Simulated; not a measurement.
Formation energies at 0 K from PBE (plane waves, PAW), against the elements in the same set-up, with no fitted corrections:

```tsv
phase	ΔH_f (eV/atom)
LiPt2, cubic Laves (MgCu2 type)	-0.433
Li2Pt, P6/mmm (Pt on 1a, Li on 2d)	-0.541
LiPt, P-6m2 (Li on 1b, Pt on 1e)	-0.617
```

**Question.** Is LiPt3, Cu3Au type stable against these phases and the elements? Estimate its formation energy too.

**Answer.** Its ΔH_f is -0.425 eV/atom. The lowest competing mixture is 0.75 LiPt2 + 0.25 Pt (fractions of atoms) at -0.325 eV/atom, so it lies 99 meV/atom below it and is stable within this set. The full set behind this holds at least three quarters of the ordered compounds of these elements in the selection from the Crystallography Open Database that was checked; others could change the result.

Standing as an ambient phase not checked: LiPt3, Cu3Au type; LiPt2, cubic Laves (MgCu2 type); Li2Pt, P6/mmm (Pt on 1a, Li on 2d); LiPt, P-6m2 (Li on 1b, Pt on 1e). All cells were relaxed under the symmetry of their starts (and spin orders); stability against distortions was not tested throughout. Rows with no word on spin ran without spin polarisation. Scalar-relativistic: spin–orbit coupling is off unless named, which matters more the heavier the elements.

Potentials: the later of the program's two PAW sets.

Formation energies count from the lowest solids of the elements computed at the same level, not from gases.
